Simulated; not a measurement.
## How far is this Ga₃Sb from the hull?

The calculation used an electronic-structure code, DFT PBE, scalar-relativistic, plane waves, PAW. All cells share a 420 eV cutoff and Γ-centred k meshes spaced at most about 0.3 Å⁻¹ (about 0.25 or finer for metals, 2π included). No spin polarisation.

Formation energies are uncorrected and refer to the elements' standard structures at the same level.

These are static total energies at zero pressure. These runs have no spin–orbit coupling, which can matter for Sb.

The competitors are the elements and 3 reference phases of this chemical system (from databases or known types: Ga3Sb, GaSb, GaSb3), relaxed at the same level; other known phases may be missing.

The candidate was reached from: random cell.

```
CELL_PARAMETERS angstrom
4.20216 0.00000 0.00000
-2.10108 3.63918 0.00000
0.00000 0.00000 6.06834
ATOMIC_POSITIONS crystal
Ga 0.33333 0.66667 0.21950
Ga 0.66667 0.33333 0.78050
Ga 0.00000 0.00000 0.00000
Sb 0.00000 0.00000 0.50000
```

Q: Where does it stand against these competitors?

A: Not stable. Its formation energy is 0.052 eV/atom. The lowest competing mixture at this composition is this:

| phase | space group | source | share of atoms | ΔE_f (eV/atom) |
| --- | --- | --- | --- | --- |
| Ga | - | element | 0.5000 | -0.0013 |
| GaSb | F-43m (No. 216) | COD | 0.5000 | -0.166 |

The lowest database cell of Ga (-0.0013) lies slightly below the reference, hence the non-zero entry.

The mixture lies at -0.084 eV/atom, and the candidate lies 136 meV/atom above it. The candidate matches no cell in the subsets of the Crystallography Open Database and the Materials Project at hand. It is metastable at best. Whether it is a true minimum wasn't tested by phonons.
